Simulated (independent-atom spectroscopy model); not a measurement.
**Angle-resolved photoemission from 2.4 nm Nb on Si**

Simulated: angle-resolved photoelectron peak ratio of a uniform film on a substrate, with effective attenuation lengths from TPP-2M inelastic mean free paths (nominal band gaps) corrected for elastic scattering by the single-scattering albedo, Dirac-Hartree-Slater cross sections, magic-angle geometry in the dipole approximation. Angles are from the surface normal. Film Nb (7.67 g/cm³) on Si (2.33 g/cm³), photon energy 1486.7 eV, peaks Nb 3p3/2 (film) and Si 2s (substrate).

Attenuation lengths: 1.67 nm for the film peak in the film, 1.93 nm for the substrate peak in the film and 2.75 nm in the substrate.

The ratio is R = R∞·[1 − exp(−d/(L_f cos θ))]/exp(−d/(L_s cos θ)), with L_f and L_s the first two lengths and R∞ = 3.521 the ratio of the bulk signals, which holds the third.

```
emission angle (°)  film/substrate ratio
                 0                  9.29
                10                  9.54
                20                  10.3
                30                  12.0
                40                  15.1
                45                  17.7
                50                  21.7
                55                  28.2
```
